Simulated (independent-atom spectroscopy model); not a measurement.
## La₃Zn₄Pd₄: X-ray fluorescence

Material: La₃Zn₄Pd₄, density 8.131 g/cm³ (from a DFT-relaxed cell). Calculated with the Sherman equation for a thick sample under monochromatic light: primary fluorescence only, ideal detector. Only a fixed set of main lines is modelled (Kα, Kβ; from Sc Lℓ, Lη, Lα, Lβ1-4,6,15, Lγ1-3; from Gd Mα and Mβ, which are rough), and Siegbahn partners within 80 eV are merged at their weighted mean. Lines under 1 keV or 0.3 % are left out.

Conditions: 8.048 keV photons, incidence 90°, take-off 30° from the surface.

| energy (keV) | assignment | relative intensity | depth (μm) |
| --- | --- | --- | --- |
| 2.503 | Pd Lℓ | 0.62 | 0.49 |
| 2.838 | Pd Lα1,2 | 21.8 | 0.65 |
| 2.990 | Pd Lβ1 | 10.1 | 0.73 |
| 3.062 | Pd Lβ3,4 | 3.1 | 0.77 |
| 3.172 | Pd Lβ2,15 | 2.3 | 0.83 |
| 3.329 | Pd Lγ1 | 0.71 | 0.62 |
| 3.553 | Pd Lγ2,3 | 0.43 | 0.61 |
| 4.121 | La Lℓ | 3.0 | 0.78 |
| 4.529 | La Lη | 1.4 | 0.95 |
| 4.649 | La Lα1,2 | 100.0 | 1.0 |
| 5.042 | La Lβ1 | 64.5 | 1.2 |
| 5.062 | La Lβ4 | 8.0 | 1.2 |
| 5.143 | La Lβ3 | 12.7 | 1.2 |
| 5.212 | La Lβ6 | 1.1 | 1.3 |
| 5.384 | La Lβ2,15 | 22.0 | 1.4 |
| 5.792 | La Lγ1 | 10.8 | 1.2 |
| 6.069 | La Lγ2,3 | 4.5 | 1.2 |

The depth is the 1/e sampling depth of each line in this geometry.

No peak is listed for Zn: its lines are not excited, lie outside the range or fall under the cut.
